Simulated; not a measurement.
Input:

Input:
```yaml
crystal:
  lattice:
    - [0.0, 2.6147778558, 2.6147778558]
    - [2.6147778558, 0.0, 2.6147778558]
    - [2.6147778558, 2.6147778558, 0.0]
  atoms:
    - { symbol: Mg, position: [0.0, 0.0, 0.0] }
    - { symbol: S, position: [0.5, 0.5, 0.5] }
kpoints:
  mp_grid: { grid: [9, 9, 9] }
  band_path:
    path:
      - [[0.0, 0.0, 0.0], [0.5, 0.0, 0.5], [0.625, 0.25, 0.625]]  # Γ-X-U
      - [[0.375, 0.375, 0.75], [0.0, 0.0, 0.0], [0.5, 0.5, 0.5], [0.5, 0.25, 0.75], [0.5, 0.0, 0.5]]  # K-Γ-L-W-X
      - [VBM, CBM]
    npoints: 18
basis: { xc_grid: 2 }
hamiltonian:
  xc: pbe
  pseudopotentials: { kind: paw }
scf:
  n_extra_bands: 8
  convergence: { dr2_threshold: 0.0000000001 }
  occupations: { method: fixed }
checkpoint: { write: static.run }
output:
  forces: true
  stress: true
  eigenvalues: true
  cutoff_correction: 700 eV
  dos:
    e_range: [-15.0, 12.0]
    de: 0.05
    nscf_kmesh: { grid: [14, 14, 14] }
    projected: { site_lists: { cell: [Mg, S] } }
```

Output (shortened):

```
Pseudopotential: Mg, paw, valence charge 10
Pseudopotential: S, paw, valence charge 6
Functional definition: PBE
Crystal: 2 atoms, lattice volume = 35.755 Å³
Basis set: ecut = 420 eV, 725 PW (Γ), exchange–correlation on 50×50×50 points (8 copies of the dense FFT grid, shifted against one another)
Bands: 16, of which v1, the nominal top of the filled ones, is band 8 counted from 1 (7 counted from 0)
Symmetry: 48 space group operations
Space group: Fm-3m (ITA 225), of the structure as read, at distance tolerance 3.3e-5 Å
k-points: 35 of 729
SCF iter   1: F=—  HF=-2828.749046 eV  |F-HF|=—  |Δ(HF+E_count)|=         —  Δρ=3.86e-4  dr2=3.94e-5  ethr=1.77e-3  ⟨swp⟩=5.7  Hψ=2699  notcnv=0  defer=197
preconditioner: auto → none
SCF iter   2: F=—  HF=-2828.748894 eV  |F-HF|=—  |Δ(HF+E_count)|=   1.52e-4  Δρ=3.09e-4  dr2=4.53e-5  ethr=2.46e-7  ⟨swp⟩=3.1  Hψ=1273  notcnv=0  defer=206
SCF iter   3: F=—  HF=-2828.748911 eV  |F-HF|=—  |Δ(HF+E_count)|=   1.76e-5  Δρ=1.40e-4  dr2=7.08e-6  ethr=2.46e-7  ⟨swp⟩=2.0  Hψ=605  notcnv=0  defer=199
SCF iter   4: F=—  HF=-2828.748912 eV  |F-HF|=—  |Δ(HF+E_count)|=   4.97e-7  Δρ=7.79e-5  dr2=3.19e-6  ethr=4.42e-8  ⟨swp⟩=1.3  Hψ=516  notcnv=0  defer=113
SCF iter   5: F=—  HF=-2828.748913 eV  |F-HF|=—  |Δ(HF+E_count)|=   1.55e-6  Δρ=3.48e-5  dr2=7.00e-7  ethr=1.99e-8  ⟨swp⟩=1.3  Hψ=504  notcnv=0  defer=92
SCF iter   6: F=—  HF=-2828.748912 eV  |F-HF|=—  |Δ(HF+E_count)|=   1.18e-6  Δρ=7.97e-6  dr2=3.74e-8  ethr=4.37e-9  ⟨swp⟩=2.0  Hψ=557  notcnv=0  defer=92
SCF iter   7: F=—  HF=-2828.748912 eV  |F-HF|=—  |Δ(HF+E_count)|=   1.09e-8  Δρ=2.07e-6  dr2=2.59e-9  ethr=2.34e-10  ⟨swp⟩=2.0  Hψ=577  notcnv=0  defer=92
SCF iter   8: F=-2828.748912 eV  HF=-2828.748912 eV  |F-HF|=4.18e-11  |Δ(HF+E_count)|=  7.82e-10  Δρ=3.14e-7  dr2=6.04e-11  ethr=1.00e-12  ⟨swp⟩=8.3  Hψ=3160  notcnv=0
SCF 1 converged in 8 iterations: F = -2828.748912 eV  dr2 = 6.04e-11
NSCF: frozen V_eff on 16 k-points
NSCF: frozen V_eff on 16 k-points
NSCF: frozen V_eff on 16 k-points
NSCF: frozen V_eff on 5 k-points
NSCF: frozen V_eff on 5 k-points
NSCF: frozen V_eff on 11 k-points
NSCF: frozen V_eff on 9 k-points
NSCF: frozen V_eff on 5 k-points
NSCF: frozen V_eff on 9 k-points
NSCF: frozen V_eff on 4 k-points
NSCF: frozen V_eff on 6 k-points
NSCF: frozen V_eff on 4 k-points
NSCF: frozen V_eff on 6 k-points
NSCF: frozen V_eff on 4 k-points
NSCF: frozen V_eff on 129 k-points
NSCF: frozen V_eff on 104 k-points
SCF converged after 8 iterations
Free energy (F): -2828.748912 eV
Harris-Foulkes:  -2828.748912 eV  (|F-HF|=4.18e-11)
Internal energy: -2828.748912 eV  (E = F + TS)
E sigma→0 (E₀):  -2828.748912 eV
Estimated correction to a cutoff of 700 eV: -0.000522 eV
Fermi energy:    6.215613 eV
--- Per-component energies (eV) ---
  E_band       = -334.512208
  E_kinetic    = 184.900370
  E_local      = -1673.444876  (includes V_loc(G=0)·N_el)
  E_nonlocal   = 123.390615
  E_hartree    = 595.597651
  E_xc         = -127.572260
  E_vxc        = -126.805299  (∫ρ·V_xc dr)
  E_paw        = -893.120633  (= ΣΔE_a)
  E_vpaw       = -33.748290  (= ΣTr[D̂ρ^β])
  E_aug_tail   = -0.000001  (compensation charges beyond the density's cutoff)
  E_ewald      = -1038.499778
  E_smearing   =  0.000000  (= −TS)
  E_closure    =  0.000000  (closes the sum)
  Σ components = -2828.748912   (vs F -2828.748912, Δ=0.00e0)
  [band-id]    e_kinetic+e_local+e_nonlocal+2·e_hartree+e_vxc+e_vpaw+e_augmentation_tail = -334.512181   (vs E_band -334.512208, Δ=2.73e-5)
--- Forces (eV/Å), atoms counted from 1 ---
  atom   1  Mg     0.00000000     0.00000000     0.00000000
  atom   2  S      0.00000000     0.00000000     0.00000000
  max |Σ_I F_I| component: 0.0 eV/Å
--- Stress (GPa, compression-positive) ---
        0.009315       0.000000       0.000000
        0.000000       0.009315       0.000000
        0.000000       0.000000       0.009315
  P = ⅓ Tr σ = 0.0093 GPa (0.093 kbar)
--- Band table (eV; the first three rows and the last of 35) ---
  k-point 0: bands = ["-68.5362", "-35.2878", "-35.2878", "-35.2878", "-6.3653", "6.2156", "6.2156", "6.2156", "9.8201", "14.1412", "14.1412", "14.1412", "16.4589", "16.4589", "18.7173", "19.3377"]
  k-point 1: bands = ["-68.5361", "-35.2885", "-35.2879", "-35.2879", "-6.2476", "5.3601", "6.1370", "6.1370", "10.5044", "13.8524", "14.3496", "14.3496", "15.9155", "15.9155", "18.9044", "19.9230"]
  k-point 2: bands = ["-68.5360", "-35.2903", "-35.2881", "-35.2881", "-5.9217", "3.8283", "5.9538", "5.9538", "11.1193", "14.1458", "14.1587", "14.1587", "16.1212", "16.1212", "18.1937", "22.5051"]
  k-point 34: bands = ["-68.5358", "-35.2920", "-35.2913", "-35.2899", "-4.7292", "2.7479", "3.3092", "4.1482", "11.3420", "13.5664", "13.8554", "15.2637", "19.6946", "19.9542", "22.2540", "22.2972"]
```

Cost: roughly 11 core-seconds on shared cores.

Symmetry was held in the PBE relaxation.

Potentials: the later of the program's two PAW sets.

The program is a plane-wave DFT code.
